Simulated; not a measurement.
Rb$_{2}$ScAgCl$_{6}$ (space group Fm-3m)

```
CELL_PARAMETERS angstrom
      0.00000     5.11887     5.11887
      5.11887     0.00000     5.11887
      5.11887     5.11887     0.00000
ATOMIC_POSITIONS crystal
  Rb 0.75000 0.75000 0.75000
  Rb 0.25000 0.25000 0.25000
  Sc 0.00000 0.00000 0.00000
  Ag 0.50000 0.50000 0.50000
  Cl 0.75909 0.24091 0.24091
  Cl 0.24091 0.75909 0.75909
  Cl 0.24091 0.75909 0.24091
  Cl 0.75909 0.24091 0.75909
  Cl 0.24091 0.24091 0.75909
  Cl 0.75909 0.75909 0.24091
```

This relaxed cell (volume V₀) is scaled evenly in all directions, its shape held. The atoms relax within the cell's symmetry.

These are PBEsol (plane waves to 420 eV, PAW, scalar-relativistic) values and carry that method's errors. k mesh 6×6×6 (Γ-centred), Fermi-Dirac smearing 0.05 eV. E stands for the smeared free energy. Stress and pressure are positive under compression. Rb2ScAgCl6 is run without spin polarisation. Rb2ScAgCl6 was relaxed with its symmetry unable to fall. This structure of Rb2ScAgCl6 comes from the Materials Project and wasn't matched to a measured cell, so whether it has been observed is unchecked. ΔE is measured from the relaxed starting cell.

```tsv
V (Å³/atom)	ΔE (meV/atom)
25.216	11.2
25.484	withheld
25.753	4.7
26.021	2.6
26.289	1.1
26.557	0.3
26.826	0.0
27.094	0.3
27.362	1.0
27.630	2.3
27.899	4.0
28.167	6.1
28.435	8.6
```

**Question.** Fit a third-order Birch-Murnaghan form (E₀, V₀, B₀, B₀′ free) to the given rows and predict ΔE at V = 25.484.

**Answer.** Least squares on the 12 given rows: ΔE = E₀ + (9V₀B₀/16)·y²·[2 + (B₀′ − 4)y], y = (V₀/V)^(2/3) − 1, with V₀ = 26.822 Å³/atom, B₀ = 32.43 GPa (160.2 GPa = 1 eV/Å³; the term in eV is multiplied by 1000), B₀′ = 5.79, E₀ = 0.00 meV/atom; root-mean-square residual 0.02 meV/atom. At 25.484 the fit gives 7.6 meV/atom; the calculation gives 7.6 meV/atom, the same to the digits shown. For the pressure the fit gives 1.92 GPa against the computed 1.91 GPa.

(A scan under strain: stresses follow from slopes of the energy per volume, elastic moduli from its curvatures.)
